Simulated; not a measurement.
A starting guess for TiSi₂:

```yaml
crystal:
  lattice:
    - [0.00000, 3.07677, 3.07677]
    - [3.07677, 0.00000, 3.07677]
    - [3.07677, 3.07677, 0.00000]
  atoms:
    - { symbol: Ti, position: [0.00000, 0.00000, 0.00000] }
    - { symbol: Si, position: [0.25000, 0.25000, 0.25000] }
    - { symbol: Si, position: [0.75000, 0.75000, 0.75000] }
```

Q: What pressure does PBE (plane waves, PAW) find here?

A: -7.4 GPa.

Q: Cell and atoms are relaxed under the start's symmetry. What changes?

A: The volume shrinks by 10.0 % and the energy changes by -51 meV/atom; space group Fm-3m. Structure at the end of this first relaxation, on a coarse k-mesh:
```yaml
crystal:
  lattice:
    - [0.00000, 2.97080, 2.97080]
    - [2.97080, 0.00000, 2.97080]
    - [2.97080, 2.97080, 0.00000]
  atoms:
    - { symbol: Ti, position: [0.00000, 0.00000, 0.00000] }
    - { symbol: Si, position: [0.25000, 0.25000, 0.25000] }
    - { symbol: Si, position: [0.75000, 0.75000, 0.75000] }
```

The cell is a constructed one: a structure type filled with these elements; neither database checked (COD, Materials Project) lists it. It is not the phase usual at ambient conditions (space group No. 63, 70). Symmetry was held in the PBE relaxation; whether a distortion lowers the energy is not shown. The run is not spin-polarised.

Potentials: the later of the program's two PAW sets.
